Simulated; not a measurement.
SnS in space group Pnma (No. 62; Sn on 4c, S on 4c), plane-wave PAW r²SCAN, all energies at zero smearing, with the estimated change up to a 700 eV cutoff added, with one set of potentials and settings (totals compare only within such a set). Cell of 8 atoms (4 Sn, 4 S): -27781.979 eV.

| element | reference phase | E (eV/atom) |
|---|---|---|
| Sn | Fd-3m, 2 atoms in the cell | -6038.7047 |
| S | P2/c, 32 atoms in the cell | -905.8150 |

Formation energy per atom, worked out: (-27781.979 − 4×(-6038.7047) − 4×(-905.8150))/8 = -0.488 eV/atom (-47 kJ per mol of atoms), at 0 K, without zero-point energy or fitted corrections.

The r²SCAN relaxation kept the symmetry of its start. A crystal of weakly bound layers computed without a dispersion correction: the cell and the soft elastic constants depend strongly on that. The references are the lowest solids computed at this level, not always the standard phases. Spin–orbit coupling is left out wherever it is not named.

Potentials: the earlier of the program's two PAW sets.
